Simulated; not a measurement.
Re:
```
Re
1.0
    2.75138     0.00000     0.00000
   -1.37569     2.38276     0.00000
    0.00000     0.00000    17.76254
Re
8
Cartesian
  0.00000   0.00000  11.10177
  0.00000   1.58851  13.31593
  0.00000   0.00000  15.54054
  0.00000   1.58851   0.00000
  0.00000   0.00000   2.22200
  0.00000   1.58851   4.44660
  0.00000   0.00000   6.66076
  1.37569   0.79425   8.88127
```

Relaxed with PBEsol. Special points in fractions of this cell's reciprocal vectors: Γ (0.000, 0.000, 0.000); M (0.500, 0.000, 0.000); K (0.333, 0.333, 0.000); A (0.000, 0.000, 0.500); L (0.500, 0.000, 0.500); H (0.333, 0.333, 0.500).

Q: List the band energies nearest the Fermi level at these points for PBEsol in a plane-wave PAW code.

A: In eV from the Fermi level; about four levels below and three above (degenerate sets whole), none deeper than 8.9 eV; points with the same levels are listed once.

| k | below | above |
|---|---|---|
| Γ | -1.04 -1.04 -0.87 -0.87 | 0.40 0.40 0.61 |
| M | -1.39 -0.87 -0.58 -0.41 | 0.35 0.36 0.40 |
| K | -0.15 -0.08 -0.05 -0.01 | 0.66 1.36 1.45 |
| A | -1.17 -1.17 -0.92 -0.92 | 0.06 0.11 0.50 0.50 |
| L | -0.67 -0.64 -0.62 -0.40 | 0.15 0.59 1.46 |
| H | -2.15 -0.15 -0.08 -0.05 | 0.01 0.51 1.35 |

Space group P-6m2. The start of the workflow was typed in or built on a structure type; neither database checked (COD, Materials Project) lists it. It is not the phase usual at ambient conditions (space group No. 194). Symmetry was held in the PBEsol relaxation; whether a distortion lowers the energy is not shown. No spin polarisation was allowed. Scalar-relativistic: spin–orbit coupling is off unless named, which matters more the heavier the elements.

Potentials: the earlier of the program's two PAW sets. The files were generated under PBE; for other functionals the program regenerates the frozen cores, and for LDA and PBEsol the local potential too.
